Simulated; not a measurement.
Sn4HSe8:
```
CELL_PARAMETERS angstrom
      7.77723     0.00000     0.00000
     -3.88862     6.73528     0.00000
      0.00000     0.00000     6.34664
ATOMIC_POSITIONS crystal
  Se 0.16349 0.83651 0.99463
  Se 0.16349 0.32699 0.99463
  Se 0.67301 0.83651 0.99463
  Se 0.66667 0.33333 0.97016
  Sn 0.82491 0.64982 0.22897
  Sn 0.82491 0.17509 0.22897
  Sn 0.33333 0.66667 0.24264
  Sn 0.35018 0.17509 0.22897
  Se 0.00000 0.00000 0.47197
  Se 0.99502 0.49751 0.48609
  Se 0.50249 0.00498 0.48609
  Se 0.50249 0.49751 0.48609
  H  0.00000 0.00000 0.70551
```

Relaxed with r²SCAN+D4. Special points in fractions of this cell's reciprocal vectors: Γ (0.000, 0.000, 0.000); M (0.500, 0.000, 0.000); K (0.333, 0.333, 0.000); A (0.000, 0.000, 0.500); L (0.500, 0.000, 0.500); H (0.333, 0.333, 0.500).

**Question.** List the band energies nearest the Fermi level at these points for r²SCAN+D4 (plane waves, PAW).

**Answer.** In eV from the Fermi level; about four levels below and three above (degenerate sets whole), none deeper than 8.9 eV; points with the same levels are listed once.

```json
[
 {"k": "Γ", "below": "-1.58 -1.58 -1.57 -0.25 -0.20", "above": "0.04 0.04 2.06"},
 {"k": "M", "below": "-1.83 -1.61 -1.54 -1.39", "above": "0.39 0.51 0.70"},
 {"k": "K", "below": "-2.35 -1.88 -1.56 -1.52", "above": "0.21 0.78 0.97"},
 {"k": "A", "below": "-1.53 -1.53 -0.48 -0.29 -0.29", "above": "1.11 2.06 2.48"},
 {"k": "L", "below": "-1.99 -1.76 -1.70 -1.61", "above": "0.34 0.60 0.91"},
 {"k": "H", "below": "-2.09 -2.00 -1.83 -1.70", "above": "0.69 0.95 0.98"}
]
```

Space group P3m1. A made-up cell: 1T-SnSe2 intercalated with hydrogen, one H for four SnSe2 cells; neither database checked (COD, Materials Project) lists it. Whether it is the stable phase at ambient conditions was not checked. The cell was relaxed with r²SCAN+D4 under the symmetry of its start; its stability against distortions is not shown here. With an odd number of electrons in the cell and no spin polarisation, the count alone makes it a metal. Scalar-relativistic: spin–orbit coupling is off unless named, which matters more the heavier the elements.

Potentials: the later of the program's two PAW sets.
